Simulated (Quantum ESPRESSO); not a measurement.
Electric field gradients in Rb2GeF6

```xyz
9
Lattice="0.0000 4.2213 4.2213 4.2213 0.0000 4.2213 4.2213 4.2213 0.0000" Properties=species:S:1:pos:R:3 pbc="T T T"
Rb     6.3320     6.3320     6.3320
Rb     2.1107     2.1107     2.1107
Ge     0.0000     0.0000     0.0000
F      4.2213     4.2213     6.6313
F      4.2213     4.2213     1.8114
F      6.6313     4.2213     4.2213
F      1.8114     4.2213     4.2213
F      4.2213     6.6313     4.2213
F      4.2213     1.8114     4.2213
```
The cell comes from the Materials Project (a computed structure). It is Rb2GeF6 in Fm-3m; whether this form has been observed was not checked. Stability against distortions was not tested. Forces on the atoms reach 0.40 eV/Å at this level.

Computed: field gradients by the PAW reconstruction of the field gradient on a scalar-relativistic PBE ground state (a modified build of Quantum ESPRESSO, JTH datasets), 22.5 Ha, k-mesh 5×5×5 through Γ.

```json
[
 {"site": "Rb (atoms 1, 2)", "site symmetry": "-43m", "Vzz (a.u.)": "0", "η_Q": "–", "∣C_Q∣ (MHz)": "0 (⁸⁵Rb)"},
 {"site": "Ge (atom 3)", "site symmetry": "m-3m", "Vzz (a.u.)": "0", "η_Q": "–", "∣C_Q∣ (MHz)": "0 (⁷³Ge)"},
 {"site": "F (atoms 4, 5, 6, 7, 8, 9)", "site symmetry": "4mm", "Vzz (a.u.)": "1.326", "η_Q": "0.00", "∣C_Q∣ (MHz)": "–"}
]
```

Quadrupole moments taken as inputs (sizes, barn, from the tables of PySCF and pymatgen): ⁸⁵Rb 0.276, ⁷³Ge 0.196.

Convention: |Vzz| is the largest principal value, η_Q = (Vxx − Vyy)/Vzz, |C_Q| = |eQVzz/h|. Cores are frozen. Against all-electron runs on small test molecules, this scheme's |Vzz| missed by −6 to +4 % (−29 % in KF) on F. The structure is static (0 K, no zero-point motion).
